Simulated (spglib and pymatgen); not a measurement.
**Li3Bi in Fm-3m**

Space group Fm-3m (No. 225); a = 6.6910 Å, b = 6.6910 Å, c = 6.6910 Å, α = 90.00°, β = 90.00°, γ = 90.00°

```json
[
 {"atom": "Li", "site": "8c", "symmetry": "-43m", "x": "0.2500", "y": "0.2500", "z": "0.2500"},
 {"atom": "Li", "site": "4b", "symmetry": "m-3m", "x": "0.5000", "y": "0.5000", "z": "0.5000"},
 {"atom": "Bi", "site": "4a", "symmetry": "m-3m", "x": "0.0000", "y": "0.0000", "z": "0.0000"}
]
```

Generate every atomic position in the conventional cell.

16 atoms, in fractional coordinates:

```csv
atom,x,y,z
Li,0.2500,0.2500,0.2500
Li,0.2500,0.2500,0.7500
Li,0.2500,0.7500,0.2500
Li,0.2500,0.7500,0.7500
Li,0.7500,0.2500,0.2500
Li,0.7500,0.2500,0.7500
Li,0.7500,0.7500,0.2500
Li,0.7500,0.7500,0.7500
Li,0.0000,0.0000,0.5000
Li,0.0000,0.5000,0.0000
Li,0.5000,0.0000,0.0000
Li,0.5000,0.5000,0.5000
Bi,0.0000,0.0000,0.0000
Bi,0.0000,0.5000,0.5000
Bi,0.5000,0.0000,0.5000
Bi,0.5000,0.5000,0.0000
```

The structure is the DFT-relaxed one (GGA, GGA+U or r2SCAN) of Materials Project entry mp-23222. By spglib and pymatgen, symprec 0.01 Å.
